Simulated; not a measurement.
hypothetical Ga (space group Fmmm)

```yaml
crystal:
  lattice:
    - [0.00000, 2.51581, 5.18369]
    - [1.39369, 0.00000, 5.18369]
    - [1.39369, 2.51581, 0.00000]
  atoms:
    - { symbol: Ga, position: [0.87110, 0.87110, 0.12890] }
    - { symbol: Ga, position: [0.12890, 0.12890, 0.87110] }
```

Scan: atom 1 (Ga, nearest neighbour Ga at 2.673 Å; its periodic images, 2.8 Å or more away, move with it) is displaced along Cartesian z, direction (0.000, 0.000, 1.000) in Cartesian axes, by s. The other atoms stay.

Method: PBE-D3(BJ) (plane waves to 420 eV, PAW, scalar-relativistic). k mesh 16×16×16 (Γ-centred), Fermi-Dirac smearing 0.05 eV. The energy includes the smearing's −TS. With partly filled bands, energies and forces of such displacements shift with the k mesh and the smearing. Ga was placed on the black-P prototype; in this space group it isn't among the measured cells at hand, so it is a hypothetical phase, unless it forms under other conditions. Ga was relaxed with its symmetry unable to fall. The relaxation of Ga began in Cmce and ended in this group. The zero of ΔE is the undisplaced structure. The last digit holds for this mesh only.

```tsv
s (Å)	ΔE (meV/cell)
-0.530	652.0
-0.424	401.1
-0.318	221.3
-0.212	98.3
-0.106	24.5
0.000	0.0
0.106	26.5
0.212	113.3
0.318	275.4
0.424	537.1
0.530	withheld
```

Task: Fit a polynomial form (powers 2, 3, 4) to the given rows and predict ΔE at s = 0.530.

Result: Least squares on the 10 given rows: ΔE = (2274)·s² + (887.1)·s³ + (1846)·s⁴, in meV/cell with s in Å; root-mean-square residual 0.90 meV/cell. At 0.530 the fit gives 916.5 meV/cell; the calculation gives 940.9 meV/cell, so the extrapolation is off by -24.4 (-2.6 %). The quadratic term alone would give 638.8 meV/cell.

(For displaced atoms, the force is minus the slope of the energy, and its curvature is a force constant, which sets phonon frequencies.)
